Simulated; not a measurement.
Sn (hypothetical body-centred tetragonal cell, space group No. 139) at seven volumes, DFT-PBEsol with PAW potentials, shape and atoms relaxed at each. One row is withheld.

```json
[
 {"V (Å³/atom)": "24.124", "P (GPa)": "6.51"},
 {"V (Å³/atom)": "24.919", "P (GPa)": "?"},
 {"V (Å³/atom)": "25.715", "P (GPa)": "1.82"},
 {"V (Å³/atom)": "26.510", "P (GPa)": "0.00"},
 {"V (Å³/atom)": "27.305", "P (GPa)": "-1.53"},
 {"V (Å³/atom)": "28.101", "P (GPa)": "-2.82"},
 {"V (Å³/atom)": "28.896", "P (GPa)": "-3.89"}
]
```

Fit the shown pressures and predict the withheld one.

Third-order Birch–Murnaghan: P = (3/2)B₀(x^(7/2) − x^(5/2))[1 + (3/4)(B′ − 4)(x − 1)] with x = (V₀/V)^(2/3). Least squares on the six rows gives V₀ = 26.511 Å³/atom, B₀ = 55.32 GPa, B′ = 4.68. At V = 24.919, x = 1.0422 and P = 3.96 GPa. The run itself gave 3.96 GPa.

Space group I4/mmm (body-centred tetragonal). This is a hypothetical structure, close to fcc stretched along c. It is neither β-tin nor the known high-pressure body-centred tetragonal phase, whose c/a is just below 1. Temperature is left out. The cell was relaxed with PBEsol under the symmetry of its start. At this level its shear constant C₆₆ comes out slightly negative (−2.3 GPa), which would make it mechanically unstable, though such small shear constants of metals are sensitive to the k-mesh. Spin–orbit coupling is left out wherever it is not named.

Potentials: the earlier of the program's two PAW sets. The files were generated under PBE; for other functionals the program regenerates the frozen cores, and for LDA and PBEsol the local potential too.
